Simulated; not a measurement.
WN$_{3}$:
```yaml
crystal:
  lattice:
    - [3.97980, 0.00000, 0.00000]
    - [0.00000, 3.97980, 0.00000]
    - [0.00000, 0.00000, 3.97980]
  atoms:
    - { symbol: W, position: [0.00000, 0.00000, 0.00000] }
    - { symbol: N, position: [0.00000, 0.50000, 0.00000] }
    - { symbol: N, position: [0.50000, 0.00000, 0.00000] }
    - { symbol: N, position: [0.00000, 0.00000, 0.50000] }
```
The run is spin-polarised; directions of the spins, atom by atom: ↓ ↑ ↑ ↑.

Relaxed with PBE. Special points in fractions of this cell's reciprocal vectors: Γ (0.000, 0.000, 0.000); X (0.000, 0.500, 0.000); M (0.500, 0.500, 0.000); R (0.500, 0.500, 0.500).

**Question.** List the band energies nearest the Fermi level at these points for PBE in a plane-wave PAW code.

**Answer.** In eV from the Fermi level; about four levels below and three above (degenerate sets whole), none deeper than 8.9 eV; points with the same levels are listed once.

```json
[
 {"k": "Γ ↑", "below": "-1.04 -1.04 -1.04 -0.27 -0.27 -0.27", "above": "0.88 0.88 0.88"},
 {"k": "X ↑", "below": "-2.30 -1.38 -0.46 -0.46", "above": "0.94 4.15 4.15"},
 {"k": "M ↑", "below": "-3.16 -3.16 -1.79 -1.79 -1.40", "above": "0.18 4.17 4.17"},
 {"k": "R ↑", "below": "-5.77 -5.77 -5.04 -5.04 -5.04", "above": "0.20 0.20 0.20"},
 {"k": "Γ ↓", "below": "-1.88 -1.88 -1.88", "above": "0.52 0.52 0.52"},
 {"k": "X ↓", "below": "-2.40 -2.40 -1.35 -1.35 -0.79", "above": "0.34 0.57 0.93 0.93"},
 {"k": "M ↓", "below": "-2.33 -2.33 -0.77 -0.16 -0.16", "above": "2.18 4.82 4.82"},
 {"k": "R ↓", "below": "-5.47 -5.47 -4.17 -4.17 -4.17", "above": "2.20 2.20 2.20"}
]
```

Space group Pm-3m (ReO3 type). The start of the workflow was typed in or built on a structure type; neither database checked (COD, Materials Project) lists it. Whether it is the stable phase at ambient conditions was not checked. The cell was relaxed with PBE under the cubic symmetry of its start, which the spin order keeps; whether a distortion lowers the energy is not shown. Magnetic state: ferrimagnetic, chosen from 4 collinear starts compared on coarse meshes (ties went to the first, and starts can fall back to one state), not a proven ground state. Its formation energy is positive at this level, so the cell may be metastable or incomplete. No Hubbard U is applied. Spin–orbit coupling is left out wherever it is not named.

Potentials: the earlier of the program's two PAW sets.
